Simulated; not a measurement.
CaF₂:
```
CaF2
1.0
    0.00000     2.71015     2.71015
    2.71015     0.00000     2.71015
    2.71015     2.71015     0.00000
Ca F
1 2
Direct
  0.00000   0.00000   0.00000
  0.75000   0.75000   0.75000
  0.25000   0.25000   0.25000
```

x, y and z are the axes in which the lattice vectors are written.

Q: Give the high-frequency dielectric tensor and the Born effective charge tensors of the independent atoms from DFPT, DFT-PBEsol with PAW potentials.

A: 
ε∞:
```
2.32  0.00  0.00
0.00  2.32  0.00
0.00  0.00  2.32
```
Z* of atom 1 (Ca), rows: field, columns: displacement, in e:
```
2.37  0.00  0.00
0.00  2.37  0.00
0.00  0.00  2.37
```
Z* of atom 2 (F), rows: field, columns: displacement, in e:
```
-1.19   0.00   0.00
 0.00  -1.19   0.00
 0.00   0.00  -1.19
```

Space group Fm-3m (fluorite). The cell was relaxed with PBEsol under the symmetry of its start.

Potentials: the earlier of the program's two PAW sets. The files were generated under PBE; for other functionals the program regenerates the frozen cores, and for LDA and PBEsol the local potential too.
